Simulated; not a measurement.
Here is the system:

Mg₂SnO₄:
```
Mg2SnO4
1.0
    0.00000     4.29186     4.29186
    4.29186     0.00000     4.29186
    4.29186     4.29186     0.00000
Mg Sn O
4 2 8
Direct
  0.62500   0.62500   0.62500
  0.12500   0.62500   0.62500
  0.62500   0.12500   0.62500
  0.62500   0.62500   0.12500
  0.25000   0.25000   0.25000
  0.00000   0.00000   0.00000
  0.86725   0.86725   0.86725
  0.39825   0.86725   0.86725
  0.86725   0.39825   0.86725
  0.86725   0.86725   0.39825
  0.38275   0.38275   0.38275
  0.85175   0.38275   0.38275
  0.38275   0.85175   0.38275
  0.38275   0.38275   0.85175
```

This is the PBEsol-relaxed structure.

### Question
All from DFT-PBEsol with PAW potentials, unless another level is named. Predict the Debye temperature from the elastic constants.

### Answer
548 K.

### Question
What about the highest zone-centre frequency (without LO–TO term)?

### Answer
20.95 THz.

Space group Fd-3m (spinel). The cell is a constructed one: a structure type filled with these elements; the Crystallography Open Database copy checked does not list it. Its standing as an ambient phase is unchecked. The PBEsol relaxation kept the symmetry of its start; its stability against distortions is not shown here. Spin–orbit coupling is left out wherever it is not named.

Potentials: the earlier of the program's two PAW sets. The files were generated under PBE; for other functionals the program regenerates the frozen cores, and for LDA and PBEsol the local potential too.
